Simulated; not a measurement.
Relaxed MgSe (rock salt):

```xyz
2
Lattice="0.0000 2.7361 2.7361 2.7361 0.0000 2.7361 2.7361 2.7361 0.0000" Properties=species:S:1:pos:R:3 pbc="T T T"
Se     0.0000     0.0000     0.0000
Mg     2.7361     2.7361     2.7361
```

In this cell atom 2 (Mg, nearest neighbour Se at 2.736 Å; its periodic images, 3.9 Å or more away, move with it) is moved by s along Cartesian x, unit vector (1.000, 0.000, 0.000); all other atoms and the cell stay fixed.

Calculation: r2SCAN (plane waves to 500 eV, PAW, scalar-relativistic). k mesh 8×8×8 (Γ-centred), Fermi-Dirac smearing 0.05 eV. Energies are smeared free energies. MgSe was relaxed with its symmetry unable to fall. The zero of ΔE is the undisplaced structure.

| s (Å) | ΔE (meV/cell) |
|---|---|
| -0.550 | withheld |
| -0.440 | 358 |
| -0.330 | 167 |
| -0.220 | 63 |
| -0.110 | 14 |
| 0.000 | 0 |
| 0.110 | 14 |
| 0.220 | 63 |
| 0.330 | 167 |
| 0.440 | 358 |
| 0.550 | withheld |

Problem. Fit an even polynomial form (powers 2, 4) to the given rows and predict ΔE at s = 0.550.

Solution. Least squares on the 9 given rows: ΔE = (1124)·s² + (3747)·s⁴, in meV/cell with s in Å; root-mean-square residual 0.1 meV/cell. At 0.550 the fit gives 683 meV/cell; the calculation gives 688 meV/cell, so the extrapolation is off by -5 (-0.7 %). The quadratic term alone would give 340 meV/cell.

(A displaced cell: forces are minus the slopes of the energy, force constants its curvatures, and phonons follow from these.)
